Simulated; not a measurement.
According to the unnamed program at the r²SCAN level (PAW), ZnGeN$_{2}$ in the orthorhombic phase (Pna2_1; Zn on 4a, Ge on 4a, N on 4a, N on 4a) relaxes to a = 5.447 Å, b = 6.425 Å, c = 5.188 Å. Zn has 4 nearest neighbours from 2.03 Å (tetrahedral); Ge has 4 nearest neighbours from 1.85 Å (tetrahedral); N on 4a has 4 nearest neighbours from 1.86 Å (tetrahedral). Against the elements it lies at -0.33 eV/atom, with no fitted shifts.

It is gapped at this level: 2.29 eV (direct). The valence maximum lies at Γ and the conduction minimum at Γ.

The r²SCAN relaxation kept the symmetry of its start. The references are the lowest solids computed at this level, not always the standard phases (solids in place of the gases). Scalar-relativistic: spin–orbit coupling is off unless named, which matters more the heavier the elements.

Potentials: the earlier of the program's two PAW sets.
